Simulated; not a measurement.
**RaS (zincblende structure)**

Method: PBEsol, scalar-relativistic; no spin polarisation; PAW, 600 eV, Γ-centred 8×8×8 mesh, 0.05 eV Gaussian smearing; PAW files: the program's generated set soft_2.

```
CELL_PARAMETERS angstrom
0.00000 3.56932 3.56932
3.56932 0.00000 3.56932
3.56932 3.56932 0.00000
ATOMIC_POSITIONS crystal
Ra 0.00000 0.00000 0.00000
S 0.25000 0.25000 0.25000
```

This is a trial structure: the heavier alkaline earths' oxides and chalcogenides take the rock-salt structure.

Cell and atoms are those of this level's equilibrium.

The cell has space group F-43m (read at 0.01 Å). In it the stress is 0.00, 0.00, 0.00, 0.00, 0.00, 0.00 GPa and the largest force component 0.000 eV/Å. Each change below starts from this cell, without further relaxation. Stress is in GPa, positive in compression, in the order xx, yy, zz, yz, xz, xy; energies are counted from the cell above.

Q: What happens when atom 2 (S) is moved by 0.12 Å along z?

A: The energy changes by 25.4 meV per cell, and the force on it along the shift is -0.423 eV/Å (−F/u = 3.52 eV/Å²). Stress: 0.18, 0.18, 0.02, 0.00, 0.00, -1.09. The gap on the mesh goes from 2.08 eV to 2.05 eV.
| atom | Fx (eV/Å) | Fy | Fz |
| --- | --- | --- | --- |
| Ra1 | 0.000 | 0.000 | 0.423 |
| S2 | 0.000 | 0.000 | -0.423 |
In a harmonic crystal the energy would rise by −½F·u = ½ × 3.52 × 0.12² eV = 25.4 meV, which matches.

Q: What stress follows from an engineering strain of -2 % in yy, atoms carried along?

A: 0.56, 0.58, 0.56, 0.00, 0.00, 0.00 GPa; the energy changes by 3.3 meV per cell.
The change of the stress over the strain gives a clamped-atom stiffness of about 29 GPa for this component, a secant value that lies under the elastic constant in tension and over it in compression, by several per cent for each per cent of strain.
In a harmonic crystal the energy would rise by V(½Cε² − σ₀ε), with σ₀ the stress of the unstrained cell, = 3.3 meV, which matches.

Kohn–Sham gaps of semilocal functionals lie under measured ones, often by a third or more. For elements this heavy, spin–orbit coupling would shift levels and gaps; it isn't included here.

Timing: 3 timed runs behind this (PBEsol single point; inputs of 2 atoms) took 3.4 to 8.4 s of wall time each, on 4 threads (processor not recorded). The program was a development build.
